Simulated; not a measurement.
Sc(AlC)₃ (space group P6_3/mmc)

```
CELL_PARAMETERS angstrom
      3.34285     0.00000     0.00000
     -1.67143     2.89499     0.00000
      0.00000     0.00000    16.63556
ATOMIC_POSITIONS crystal
  Sc 0.00000 0.00000 0.50000
  Sc 0.00000 0.00000 0.00000
  Al 0.66667 0.33333 0.87133
  Al 0.33333 0.66667 0.37133
  Al 0.33333 0.66667 0.12867
  Al 0.66667 0.33333 0.62867
  Al 0.66667 0.33333 0.25000
  Al 0.33333 0.66667 0.75000
  C  0.66667 0.33333 0.75000
  C  0.33333 0.66667 0.25000
  C  0.33333 0.66667 0.91414
  C  0.66667 0.33333 0.41414
  C  0.33333 0.66667 0.58586
  C  0.66667 0.33333 0.08586
```

The slice is a (0001) plane (indices of the conventional cell) through the point (0.333, 0.667, 0.750) (fractional), spanned by u = [110] and v = [1 -1 0] in vectors of this cell: u (3.34 Å) and v (5.79 Å, at 90° to u). It covers one period; positions are fractions (u, v).

Calculation: PBEsol (plane waves to 420 eV, PAW, scalar-relativistic). k mesh 9×9×2. These are valence fields of a PAW run, semicore shells included where kept as valence: close to a nucleus they are smooth pseudo fields. Sc(AlC)3 is run without spin polarisation. Sc(AlC)3 was relaxed with its symmetry unable to fall. The relaxation of Sc(AlC)3 began in P6_3mc and ended in this group.

**Question.** What is the ELF at the midpoint of the shortest Al–C line in this plane (1.93 Å)?

**Answer.** 0.9.

**Question.** What is the valence density on the shortest Al–C line in this plane (1.93 Å), at its midpoint?

**Answer.** 0.66 e/Å³.

**Question.** The ELF has a maximum in the middle third of the Al–C line. Where, and how high?

**Answer.** 0.89, 1.0 Å from Al.

**Question.** Sketch the electron localisation function (ELF) on this plane as a map.

**Answer.** 
```
|xxxx  ++@@@@@@%%%%%%@@@@@@++  xx|
|    ::%%@@@@@@%%##%%@@@@@@%%::  |
|  ..**@@@@@@%%++xx++%%@@@@@@**..|
|..--##@@@@@@##xxxxxx##@@@@@@##--|
|::--**%%@@%%**xxxxxx**%%@@%%**--|
|..::++##%%%%##xxxxxx##%%%%##++::|
|....==**##%%%%%%##%%%%%%##**==..|
|  ..::++##%%@@@@@@@@@@%%##++::..|
|    ..--**%%@@@@@@@@@@%%**--..  |
|    ..::==##%%@@@@@@%%##==::..  |
|......::::--==========--::::....|
|------::::..          ..::::----|
|******++--    xxxxxx    --++****|
|##%%%%%%##::  xxxxxx  ::##%%%%%%|
|%%%%@@@@@@++  xxxxxx  ++@@@@@@%%|
|##%%@@@@@@%%::      ::%%@@@@@@%%|
|xx++%%@@@@@@**..  ..**@@@@@@%%++|
|xxxx##@@@@@@##--..--##@@@@@@##xx|
|xxxx**%%@@%%**--::--**%%@@%%**xx|
|xxxx##%%%%##++::..::++##%%%%##xx|
|##%%%%%%##**==......==**##%%%%%%|
|@@@@@@%%##++::..  ..::++##%%@@@@|
|@@@@@@%%**--..      ..--**%%@@@@|
|@@@@%%##==::..      ..::==##%%@@|
|======--::::..........::::--====|
|      ..::::----------::::..    |
|xxxx    --++**********++--    xx|
|xxxx  ::##%%%%%%##%%%%%%##::  xx|
```
Scale: ten equal steps from 0.01 (start of ' ') to 0.89 (end of '@'), in the order ' .:-=+*#%@'. Values: electron localisation function (ELF). The map has 16 points along u (two characters each, u = 0 at the left) and 28 along v (v = 0 in the bottom row). Points within 0.4 Å of a nucleus are blanked (x), as the pseudised field means little there.
